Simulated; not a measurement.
Phonons of ZrSiO4 (zircon type, space group I4_1/amd) at Γ.

ZrSiO4 (zircon type, space group I4_1/amd)

```
ZrSiO4
1.0
   -3.33879     3.33879     3.01197
    3.33879    -3.33879     3.01197
    3.33879     3.33879    -3.01197
O Si Zr
8 2 2
Cartesian
  3.33879   2.11154  -1.08639
  3.33879   1.22725   2.59238
  3.33879  -1.22725   2.59238
  0.00000   1.22725   1.92558
  1.22725   0.00000   4.09836
  4.56603   0.00000   0.41960
  2.11154   0.00000   0.41960
  2.11154   3.33879   1.08639
  0.00000   0.00000   3.01197
  3.33879   0.00000   1.50599
  0.00000   3.33879   1.50599
  0.00000   0.00000   0.00000
```

All values below come from PBE (plane waves to 420 eV, PAW, scalar-relativistic). DFPT wavenumbers on a 6×6×6 k mesh, in cm⁻¹; i marks imaginary ones, q is in fractions of the reciprocal vectors of the cell shown, and the three acoustic modes at Γ are left out. The non-analytic (LO-TO) term is not included, so polar modes at Γ have their transverse values. The PAW data are the program's earlier set. ZrSiO4 is run without spin polarisation. ZrSiO4 was relaxed with its symmetry unable to fall.

```json
[
 {"q": "Γ", "wavenumbers (cm⁻¹)": "139, 193 (×2), 201, 213 (×2), 242, 254, 255 (×2), 313, 324 (×2), 355 (×2), 371, 388, 410 (×2), 413, 519 (×2), 540, 572, 603, 826 (×2), 881 (×2), 899, 927, 933, 967"}
]
```

The structure shows no imaginary mode at these points (lowest 139 cm⁻¹ at Γ); other wave vectors were not tested.

Highest mode: 967 cm⁻¹ at Γ.
